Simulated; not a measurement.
# Pa₃Ag (antiAuCu3 structure)

The computed numbers are results of PBEsol, scalar-relativistic (collinear spin) in a plane-wave PAW code at 420 eV, 8×8×8 k-mesh, Gaussian smearing of 0.05 eV; PAW files: the program's generated set soft_2.

```
Pa Ag
1.0
     4.49234    0.00000    0.00000
     0.00000    4.49234    0.00000
     0.00000    0.00000    4.49234
Pa Ag
3 1
Cartesian
  0.0000 2.2462 2.2462
  2.2462 2.2462 0.0000
  2.2462 0.0000 2.2462
  0.0000 0.0000 0.0000
```

The cell came from substitution into a structure type; no database entry of this phase was matched, which doesn't show that none exists.

Magnetic state: non-magnetic, site spin moments none.

The cell has space group Pm-3m (read at 0.01 Å). In it the stress is -0.04, -0.04, -0.04, 0.00, 0.00, 0.00 GPa and the largest force component 0.000 eV/Å. Each change below starts from this cell, without further relaxation. Stress is in GPa, positive in compression, in the order xx, yy, zz, yz, xz, xy; energies are counted from the cell above and are free energies with the smearing's entropy, which match forces and stress in a metal.

Task: What happens when atom 2 (Pa) is moved by 0.05 Å along x?

Result: The energy changes by 2.8 meV per cell, and the force on it along the shift is -0.112 eV/Å (−F/u = 2.25 eV/Å²). Stress: 0.00, 0.00, -0.05, 0.00, 0.00, 0.00.
| atom | Fx (eV/Å) | Fy | Fz |
| --- | --- | --- | --- |
| Pa1 | 0.112 | 0.000 | 0.000 |
| Pa2 | -0.112 | 0.000 | 0.000 |
| Pa3 | -0.149 | 0.000 | 0.000 |
| Ag4 | 0.149 | 0.000 | 0.000 |
In a harmonic crystal the energy would rise by −½F·u = ½ × 2.25 × 0.05² eV = 2.8 meV, which matches.

Scalar-relativistic only: spin–orbit splittings of the heavy atoms' levels are missing. The starting moments died out; a magnetic state reached from other starts isn't excluded.

Run times: of two timed runs behind this (inputs of 4 atoms), the shorter needed 31 s of wall time and the longer 66 s, on 4 threads (processor not recorded). For example: PBEsol single point, 66 s. The program was a development build.
